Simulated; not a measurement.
# LaP: stiffness from a series of strains

```xyz
2
Lattice="0.0000 3.0125 3.0125 3.0125 0.0000 3.0125 3.0125 3.0125 0.0000" Properties=species:S:1:pos:R:3 pbc="T T T"
La    0.0000    0.0000    0.0000
P     3.0125    3.0125    3.0125
```

Atom numbers follow the list: La1, P2.

Conventional cell: a = 6.025 Å, b = 6.025 Å, c = 6.025 Å, α = 90.00°, β = 90.00°, γ = 90.00°. Around La (atom 1) lie 6 P at 3.01 Å. P (atom 2) is surrounded by 6 La at 3.01 Å.

The geometry is COD entry 1538844, unchecked; take it as a test cell.

Spin–orbit coupling is left out, though it moves levels of the heavy atoms by tenths of an eV or more.

Level of theory: DFT, LDA, all-electron LAPW, scalar-relativistic.

The runs use a Γ-centred 10×10×10 k mesh, Fermi–Dirac smearing of 0.03 eV, basis error target 1 meV/atom, no spin polarisation.

The strain is applied along the Cartesian axes of the cell as listed (γ is the engineering shear, twice εxy = εyz = εzx). Fractional coordinates are held (clamped ions).

σ is the change of stress from the unstrained cell, whose pressure is -3.21 GPa (positive in compression); in σ tension is positive, so slopes are stress–strain coefficients at that pressure. In a metal the k mesh adds noise.

Only quantities that a quadratic follows smoothly over the whole series are listed; rougher ones are left out.

```
      γ  σxy (GPa)
-0.0200      -0.64
-0.0100      -0.33
 0.0000       0.00
 0.0200       0.70
```

(1) Fit the series and read off the stiffness at zero strain.

(2) One run, at γ = 0.0100, is withheld. Predict its row.

Answers

(1) Least-squares fits y = p0 + p1 x + p2 x² to the rows give σxy (GPa): p1 = 33.5, p2 = 77. So C44 (clamped ions) = 34 GPa.

(2) The fits give 0.34; the run gave 0.34.

Run times: 5 timed runs behind this (inputs of 2 atoms) took 8.6 to 20 s of wall time each (median 18 s), on one thread of Arm Neoverse V2 or Intel Xeon 6975P-C (Granite Rapids). Launch command: `dft run input.yaml --threads 1 --pin off --max-ram 3072MiB --backend cpu --events-out ev --progress --plain --runs-dir out`. The hosts were shared, so the times are rough. The program was a development build.
